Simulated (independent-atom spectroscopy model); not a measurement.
Model calculation of the refractive index n = 1 − δ + i β from Henke atomic scattering factors, independent atoms; the tables cover 30 eV to 30 keV.

The intended calculation: HoGaNi, density 9.144 g/cm³, photon energy 1253.6 eV.

Q: This was typed. What does the program do?

```yaml
formula: HoGaNi
density: -9.144   # g/cm3
photon_energy: 1253.6   # eV
```

A: It refuses the input: density must be positive. The density has a minus sign. The sound input gives δ = 5.864e-04 and β = 2.853e-04.
